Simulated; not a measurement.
According to LDA (plane waves, PAW), GaN in the hexagonal phase (P6_3mc; Ga on 2a, Ga on 2b, N on 2a, N on 2b) relaxes to a = 3.151 Å, c = 10.283 Å. Ga on 2a has 4 nearest neighbours from 1.93 Å (tetrahedral); Ga on 2b has 4 nearest neighbours from 1.93 Å (tetrahedral); N on 2a has 4 nearest neighbours from 1.93 Å (tetrahedral); N on 2b has 4 nearest neighbours from 1.93 Å (tetrahedral). Its formation energy from the elements is -0.73 eV/atom, with no fitted shifts.

The Kohn–Sham gap is 2.04 eV (direct). The valence maximum lies at Γ and the conduction minimum at Γ. The electron mass is 0.18 mₑ (isotropic).

The bulk modulus is 2020 kbar. The relaxed-ion elastic constants in GPa are C11 = 366, C12 = 143, C13 = 97.5, C33 = 414, C44 = 96.8. The elastic constants imply a Debye temperature near 630 K. Perturbation theory gives ε∞ = 5.70 (xx = yy), 5.80 (zz). Letting the ions move raises it to ε0 = 9.89 (xx = yy), 10.4 (zz). Born charges are Ga +2.62 to +2.65, N -2.63 e. The phonon dispersion is stable (no imaginary branch). Without the LO–TO term the highest mode at Γ lies at 716 cm⁻¹.

The cell is a constructed one: a structure type filled with these elements. Its sites differ from those of the usual phase in this space group: another stacking or structure type. The cell was relaxed with LDA under the symmetry of its start. The references are the lowest solids computed at this level, not always the standard phases (solids in place of the gases). Spin–orbit coupling is left out wherever it is not named.

Potentials: the later of the program's two PAW sets.
